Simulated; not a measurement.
ZnSnO$_{3}$:
```yaml
crystal:
  lattice:
    - [2.63500, 1.52132, 4.67356]
    - [-2.63500, 1.52132, 4.67356]
    - [0.00000, -3.04264, 4.67356]
  atoms:
    - { symbol: Zn, position: [0.29384, 0.29384, 0.29384] }
    - { symbol: Zn, position: [0.79384, 0.79384, 0.79384] }
    - { symbol: Sn, position: [0.01178, 0.01178, 0.01178] }
    - { symbol: Sn, position: [0.51178, 0.51178, 0.51178] }
    - { symbol: O, position: [0.72467, 0.11732, 0.40267] }
    - { symbol: O, position: [0.40267, 0.72467, 0.11732] }
    - { symbol: O, position: [0.11732, 0.40267, 0.72467] }
    - { symbol: O, position: [0.90267, 0.61732, 0.22467] }
    - { symbol: O, position: [0.22467, 0.90267, 0.61732] }
    - { symbol: O, position: [0.61732, 0.22467, 0.90267] }
```

Relaxed with r²SCAN. Special points in fractions of this cell's reciprocal vectors: Γ (0.000, 0.000, 0.000); T (0.500, 0.500, 0.500); H2 (0.763, 0.237, 0.500); H0 (0.500, -0.237, 0.237); L (0.500, 0.000, 0.000); S0 (0.369, -0.369, 0.000); S2 (0.631, 0.000, 0.369); F (0.500, 0.000, 0.500).

Q: List the band energies nearest the valence-band maximum at these points for DFT-r²SCAN with PAW potentials.

A: In eV from the valence-band maximum; about four levels below and three above (degenerate sets whole), none deeper than 8.9 eV; points with the same levels are listed once.

| k | below | above |
|---|---|---|
| Γ | -0.59 -0.59 -0.58 0.00 0.00 | 2.00 6.54 7.05 |
| T | -0.28 -0.28 -0.28 -0.28 | 5.11 5.11 8.01 8.01 |
| H2 | -0.65 -0.65 -0.27 -0.27 | 5.86 5.86 7.41 7.41 |
| L | -0.73 -0.73 -0.27 -0.27 | 5.35 5.35 7.15 7.15 |
| S0 | -0.76 -0.63 -0.23 -0.21 | 5.60 5.88 7.23 |
| F | -0.85 -0.70 -0.25 -0.18 | 5.48 6.80 6.99 |

Space group R3c. The cell was relaxed with r²SCAN under the symmetry of its start. Scalar-relativistic: spin–orbit coupling is off unless named, which matters more the heavier the elements.

Potentials: the later of the program's two PAW sets.
